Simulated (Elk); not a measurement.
An Elk run on YbRh with settings drawn from a wide range, so not all are converged; totals and levels move with the basis, and no second program has checked them. All numbers below come from Elk 11.2.3 with local patches, DFT, Wu-Cohen GGA, all-electron APW+lo, Dirac cores, scalar-relativistic bands. Elk's input is in atomic units.

Command: `OMP_NUM_THREADS=1 elk` The run took 3.5 min on 1 thread of Arm Neoverse N1, on a shared host, peak memory 0.13 GiB.

```
tasks
  0
  110
  115
  10
  21

xctype
  26

rgkmax
  8

gmaxvr
  16

lmaxapw
  12

lmaxo
  8

lmaxi
  2

nrmtscf
  2.5

nempty
  6

epspot
  1e-07

epsengy
  0.0001

maxscl
  100

swidth
  0.002

stype
  3

lradstp
  4

mixtype
  3

hmaxvr
  4

tforce
  .false.

lorbcnd
  .true.

autolinengy
  .true.

sppath
  './'

avec
  6.31687517978 0.00000000000 0.00000000000
  0.00000000000 6.31687517978 0.00000000000
  0.00000000000 0.00000000000 6.31687517978

atoms
  2
  'Yb.in'
  1
  0.500000000000 0.500000000000 0.500000000000   0.000 0.000 0.000
  'Rh.in'
  1
  0.000000000000 0.000000000000 0.000000000000   0.000 0.000 0.000

ngridk
  10 10 10

wplot
  120 100 1
  -0.55 0.3

plot1d
  8 30
  0.0000000000 0.0000000000 0.0000000000
  0.0000000000 0.5000000000 0.0000000000
  0.5000000000 0.5000000000 0.0000000000
  0.0000000000 0.0000000000 0.0000000000
  0.5000000000 0.5000000000 0.5000000000
  0.0000000000 0.5000000000 0.0000000000
  0.5000000000 0.5000000000 0.5000000000
  0.5000000000 0.5000000000 0.0000000000
```

Muffin-tin radii in the species files: Rh 2.17, Yb 2.34 bohr.

Structure from Materials Project entry mp-567089 (possibly hypothetical), not relaxed further. The listed cell was then made from it by scaling, straining or moving an atom.

Spin polarisation is left out, and whether a magnetic state lies lower isn't shown here. Semilocal functionals without U also describe localised f shells poorly.

No spin–orbit coupling, which matters for the heavy atoms here.

Q: What does the run give?

A: It converged; total energy -18859.5373 Ha, charge error 0.0000 e; sphere charges Yb1 67.60, Rh2 42.79 e; gap none; Yb1 core levels 1s 61161.2, 2s 10354.1, 2p1/2 9876.2, 2p3/2 8828.9, 3s 2332.2, 3p1/2 2121.3, 3p3/2 1899.1, 3d3/2 1540.0, 3d5/2 1491.4, 4s 457.0, 4p1/2 371.7, 4p3/2 321.2, 4d3/2 180.9, 4d5/2 171.7 eV below the Fermi level; 22 SCF iterations.
